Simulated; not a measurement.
Values for one crystal, relaxed and computed with plane-wave PAW HSE06; other levels are named.

- Volume per atom = 30.66 Å³
- Band gap = 2.27 eV (indirect)
- Conduction-band minimum = on the A0–Z line, 24 % of the way from A0 (k = 0.495, 0.286, -0.214 in fractions of the reciprocal vectors) (4 equivalent valleys)
- Valence-band maximum = at T (k = 0.000, -0.500, -0.500 in fractions of the reciprocal vectors)
- Smallest direct gap on the standard path = 2.51 eV

Problem. Which compound is it?
A) Cs2HgF4, I4/mmm (Cs on 4e, Hg on 2a, F on 4e, F on 4c)
B) K2PtCl4, P4/mmm (K on 2e, Pt on 1a, Cl on 4j)
C) Cs2Pt3Se4, Fmmm (Cs on 8i, Pt on 8e, Pt on 4a, Se on 16m)
D) Al2ZnSe4, I-4 (Al on 2d, Al on 2b, Zn on 2a, Se on 8g)

Solution. C, Cs2Pt3Se4, Fmmm (Cs on 8i, Pt on 8e, Pt on 4a, Se on 16m)

The first step of the workflow began from a Materials Project structure, measured or hypothetical; the Crystallography Open Database copy checked does not list it. Whether it is the stable phase at ambient conditions was not checked. The cell was relaxed with HSE06 under the symmetry of its start; whether a distortion lowers the energy is not shown. The run is not spin-polarised. The hybrid was solved on a coarse mesh, the path and, where they were found, the r²SCAN edge points; its band edges are the extreme levels among these. Scalar-relativistic: spin–orbit coupling is off unless named, which matters more the heavier the elements.

Potentials: the later of the program's two PAW sets.
